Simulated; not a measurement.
Li (fcc (Cu type)), relaxed and computed with several functionals (plane waves, PAW).

```
functional  a (Å)  B₀ by P(V) fit (GPa)  K_Hill (GPa)  G_Hill (GPa)  Θ_D (K)
----------  -----  --------------------  ------------  ------------  -------
PBEsol      4.322                  13.6          13.7           5.4      377
r²SCAN      4.377                  13.0          13.0           5.2      371
LDA         4.234                  14.9          14.9           5.7      383
```

Not the usual ambient phase: Li, fcc (Cu type). All cells were relaxed under the symmetry of their starts (and spin orders); stability against distortions was not tested throughout.

Potentials: the later of the program's two PAW sets.

The program is a plane-wave DFT code.
